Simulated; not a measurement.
Data:

Co:
```xyz
6
Lattice="0.0000 3.2321 3.2321 3.2321 0.0000 3.2321 3.2321 3.2321 0.0000" Properties=species:S:1:pos:R:3 pbc="T T T"
Co     4.8481     4.8481     4.8481
Co     3.2321     3.2321     3.2321
Co     2.4241     2.4241     0.8080
Co     2.4241     0.8080     2.4241
Co     0.8080     0.8080     0.8080
Co     0.8080     2.4241     2.4241
```
The run is spin-polarised.

This is the r²SCAN-relaxed structure.

Problem. All from DFT-r²SCAN with PAW potentials, unless another level is named. Estimate the magnetic order.

Solution. ferromagnetic.

Space group Fd-3m. The first step of the workflow began from a Materials Project structure, measured or hypothetical; the Crystallography Open Database copy checked does not list it. It is not the phase usual at ambient conditions (space group No. 194). The cell was relaxed with r²SCAN under the symmetry of its start; whether a distortion lowers the energy is not shown. The final state is ferromagnetic, chosen from 4 collinear starts compared on coarse meshes (ties went to the first, and starts can fall back to one state), not a proven ground state. Other orbital occupations within this spin state were not tried. For itinerant 3d metals, meta-GGAs of the SCAN family and hybrids are commonly reported to give too large moments.

Potentials: the earlier of the program's two PAW sets. The files were generated under PBE; for other functionals the program regenerates the frozen cores, and for LDA and PBEsol the local potential too.
